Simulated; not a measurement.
Given:

PbO:
```
PbO
1.0
    4.03416     0.00000     0.00000
    0.00000     4.03416     0.00000
    0.00000     0.00000     4.99633
Pb O
2 2
Cartesian
  2.01708   0.00000   1.18729
  0.00000   2.01708   3.80904
  2.01708   2.01708   0.00000
  0.00000   0.00000   0.00000
```

This is the PBE+D3(BJ)-relaxed structure.

Q: All from plane-wave PAW PBE+D3(BJ), unless another level is named. Estimate the gap with spin–orbit coupling.

A: 1.23 eV.

Q: Predict the smallest direct gap on the standard path.

A: 2.19 eV.

Q: What about the formation energy from the elements (no fitted shifts)?

A: -1.08 eV/atom.

Q: And the weight of the conduction-edge state by species (Voronoi cells)?

A: Pb 73 %, O 27 %.

Q: Predict the weight of the valence-edge state by species (Voronoi cells).

A: O 66 %, Pb 34 %.

Q: Next, the conduction-band minimum?

A: at M.

Space group P4/nmm. Symmetry was held in the PBE+D3(BJ) relaxation. The references are the lowest solids computed at this level, not always the standard phases (solids in place of the gases). Scalar-relativistic: spin–orbit coupling is off unless named, which matters more the heavier the elements.

Potentials: the later of the program's two PAW sets.
